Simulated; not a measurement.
AcTe in the zincblende structure

Method: PBE with spin–orbit coupling; two-component spinors; PAW, 600 eV, 8×8×8 k-mesh, Gaussian smearing of 0.05 eV. The datasets are the program's generated set soft_2.

```yaml
crystal:
  lattice:
    - [0.00000, 3.73738, 3.73738]
    - [3.73738, 0.00000, 3.73738]
    - [3.73738, 3.73738, 0.00000]
  atoms:
    - { symbol: Ac, position: [0.00000, 0.00000, 0.00000] }
    - { symbol: Te, position: [0.25000, 0.25000, 0.25000] }
```

The cell came from substitution into a structure type; whether the compound takes it is for experiment to say.

The pressure at this geometry is -0.1 GPa.

Which orbitals carry the states at the Fermi level, and how many states are there?

Within 0.1 eV of it: Ac 6d 76 %, Ac 7s 10 % (shares among the projected shells). The density of states at the Fermi level is about 2 states/eV per cell, averaged over 0.3 eV.

Density of states (tetrahedra, averaged over 0.5 eV; states/eV per cell of 2 atoms; energy in eV from the Fermi level; projections on Löwdin-orthogonalised atomic orbitals, summed over sites):

```
    E  total  Ac 6d  Te 5p  Ac 7s  Ac 5f j=7/2  Ac 5f j=5/2
-4.60   0.41   0.07   0.27   0.06         0.01         0.00
-4.10   3.58   0.53   2.42   0.45         0.08         0.03
-3.60   4.00   0.85   2.83   0.11         0.06         0.05
-3.10   4.00   0.80   2.92   0.02         0.08         0.07
-2.60   0.00   0.00   0.00   0.00         0.00         0.00
-2.10   0.00   0.00   0.00   0.00         0.00         0.00
-1.60   0.00   0.00   0.00   0.00         0.00         0.00
-1.10   0.00   0.00   0.00   0.00         0.00         0.00
-0.60   0.14   0.09   0.00   0.02         0.00         0.00
-0.10   2.33   1.75   0.09   0.17         0.07         0.05
 0.40   1.85   1.24   0.11   0.20         0.09         0.07
 0.90   4.08   2.93   0.23   0.27         0.18         0.19
 1.40   3.34   2.60   0.12   0.09         0.16         0.16
 1.90   1.59   0.74   0.05   0.31         0.16         0.14
```

The calculation's cell holds 37 valence electrons, an odd number. Without magnetic order each Kramers pair of bands takes two, so one stays part-filled and the crystal must be a metal. A formal count (Ac³⁺, Te²⁻) leaves 1 electron a formula unit beyond the anions' closed shells. It goes into the bands above the anion p states, which fits the metal found.

Wall-clock times with 2 atoms in the input: PBE single point, 46 s; PBE single point with spin-orbit coupling, 64 s. They ran on 2 threads of Arm Neoverse V1. Launch command: `dft run input.yaml --threads 2 --pin off --max-ram 3072MiB --backend cpu --events-out ev --progress --plain --runs-dir out`. The times give a sense of scale, and aren't a controlled comparison. The hosts were shared, so the times are rough. The program was a development build.
